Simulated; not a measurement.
Input:

AlPt:
Space group Fm-3m (No. 225); a = b = c = 5.0807 Å, α = β = γ = 90.00°

| atom | site | symmetry | x | y | z |
|---|---|---|---|---|---|
| Pt | 4a | m-3m | 0.0000 | 0.0000 | 0.0000 |
| Al | 4b | m-3m | 0.5000 | 0.5000 | 0.5000 |
(The calculation used a cell of 2 atoms; values per cell refer to that cell.)

This is the PBEsol-relaxed structure.

Q: All from PBEsol (plane waves, PAW), unless another level is named. Predict the formation energy from the elements (no fitted shifts).

A: -0.56 eV/atom.

Q: Next, the density of states at the Fermi level?

A: 0.39 states/eV per atom (mean over ±0.08 eV).

Q: Next, the gap with spin–orbit coupling?

A: none (metallic).

The start of the workflow was typed in or built on a structure type; neither database checked (COD, Materials Project) lists it. Whether it is the stable phase at ambient conditions was not checked. The PBEsol relaxation kept the symmetry of its start; of distortions, only those at the zone centre were tested. No spin polarisation was allowed. The references are the lowest solids computed at this level, not always the standard phases. Spin–orbit coupling is left out wherever it is not named.

Potentials: the earlier of the program's two PAW sets. The files were generated under PBE; for other functionals the program regenerates the frozen cores, and for LDA and PBEsol the local potential too.
